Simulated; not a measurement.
Re:
```
CELL_PARAMETERS angstrom
      1.37639     0.79466     6.65710
     -1.37639     0.79466     6.65710
      0.00000    -1.58932     6.65710
ATOMIC_POSITIONS crystal
  Re 0.00000 0.00000 0.00000
  Re 0.22222 0.22222 0.22222
  Re 0.77778 0.77778 0.77778
```

Relaxed with PBEsol. Special points in fractions of this cell's reciprocal vectors: Γ (0.000, 0.000, 0.000); T (0.500, 0.500, 0.500); H2 (0.824, 0.176, 0.500); H0 (0.500, -0.176, 0.176); L (0.500, 0.000, 0.000); S0 (0.338, -0.338, 0.000); S2 (0.662, 0.000, 0.338); F (0.500, 0.000, 0.500).

**Question.** List the band energies nearest the Fermi level at these points for PBEsol with spin–orbit coupling (plane waves, PAW).

**Answer.** In eV from the Fermi level; about four levels below and three above (degenerate sets whole), none deeper than 8.9 eV; points with the same levels are listed once.

```
k                     below                above
--  -----------------------  -------------------
Γ   -1.28 -1.28 -0.91 -0.91  0.56 0.56 0.72 0.72
T   -1.35 -1.35 -1.01 -1.01  0.39 0.39 1.04 1.04
H2  -2.23 -2.23 -0.23 -0.23  0.27 0.27 1.92 1.92
L   -1.69 -1.69 -0.34 -0.34  1.45 1.45 1.84 1.84
S0  -2.27 -2.27 -0.22 -0.22  0.28 0.28 1.92 1.92
F   -0.81 -0.81 -0.56 -0.56  1.36 1.36 3.89 3.89
```

Space group R-3m (9R (Sm type)). The workflow started from a Materials Project entry (that database holds measured and hypothetical structures alike); the Crystallography Open Database copy checked does not list it. It is not the phase usual at ambient conditions (space group No. 194). The cell was relaxed with PBEsol under the symmetry of its start; of distortions, only those at the zone centre were tested. No spin polarisation was allowed.

Potentials: the later of the program's two PAW sets.
